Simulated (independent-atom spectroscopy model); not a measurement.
Calculated for a thin film: kinematic factor at the mean atomic weight, Rutherford cross section in the laboratory frame with L'Ecuyer screening, area = atoms × cross section. Energy loss, isotope splitting and nuclear resonances are left out, resolution is ideal, and atoms about as light as the ion give no peak. Conditions: 2.3 MeV ⁴He ions, scattering angle 160°.

Q: Which composition gives this spectrum?

```csv
energy (keV),relative intensity
508,0.43
1767,65.0
2093,100.0
```

In this model the signal per atom, relative to the largest, is 0.00427 for the peak at 508, 0.163 for the peak at 1767, 1.00 for the peak at 2093.

A. Ho₂Co₇B₃
B. Ho₃Co₁₁B₄
C. HoCo₄B
D. HoCoB₄

A: C. Assignments: 508 B, 1767 Co, 2093 Ho. Intensity over signal per atom gives B 0.43/0.00427 ≈ 100, Co 65.0/0.163 ≈ 400, Ho 100.0/1.00 ≈ 100, in the ratio 1 : 4 : 1.
